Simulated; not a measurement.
Problem. Name crystals whose computed values (DFT-LDA with PAW potentials) fall in these windows: Θ_D (K) 390 to 550; G_Hill (GPa) 220 to 280.

Solution. 

```json
[
 {"crystal": "VIr3, Cu3Au type", "Θ_D (K)": "490", "G_Hill (GPa)": "242"},
 {"crystal": "NbIr3, Cu3Au type", "Θ_D (K)": "468", "G_Hill (GPa)": "230"}
]
```
Others may fit too.

Standing as an ambient phase not checked: VIr3, Cu3Au type; NbIr3, Cu3Au type. All cells were relaxed under the symmetry of their starts (and spin orders); stability against distortions was not tested throughout. Rows with no word on spin ran without spin polarisation. Scalar-relativistic: spin–orbit coupling is off unless named, which matters more the heavier the elements.

Potentials: the later of the program's two PAW sets.
